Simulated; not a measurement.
O (α-O2), relaxed with PBEsol (plane waves, PAW): a = 3.520 Å, b = 3.488 Å, c = 4.821 Å, α = γ = 90.00°, β = 104.59° (C-centred cell). The molecular layers have collapsed to nearly square (a ≈ b) in this relaxation, whereas in real α-O2 a is much longer than b. The values below belong to this collapsed cell.

gap (eV): 1.24
spin order and moments (μB): antiferromagnetic; net 0.00 per atom; largest site about 0.7

Question: α-O2 is relaxed and computed with r²SCAN in the same code, which gives a clearly different cell. What are the cell and these values now?

Answer: a = 4.648 Å, b = 3.480 Å, c = 4.377 Å, α = γ = 90.00°, β = 118.91°.

- gap (eV) = 2.69
- spin order and moments (μB) = antiferromagnetic; net 0.00 per atom; largest site about 1.0

Spin orders computed, not proven ground states: O, α-O2 with PBEsol antiferromagnetic; O, α-O2 with r²SCAN antiferromagnetic. Gas or liquid at ambient conditions: O, α-O2. Weakly bound layers, chains or molecules computed without a dispersion correction, so cells and soft constants are ill determined: O, α-O2 with PBEsol; O, α-O2 with r²SCAN. All cells were relaxed under the symmetry of their starts (and spin orders); stability against distortions was not tested throughout.

Potentials: the later of the program's two PAW sets.

The program is a plane-wave DFT code.
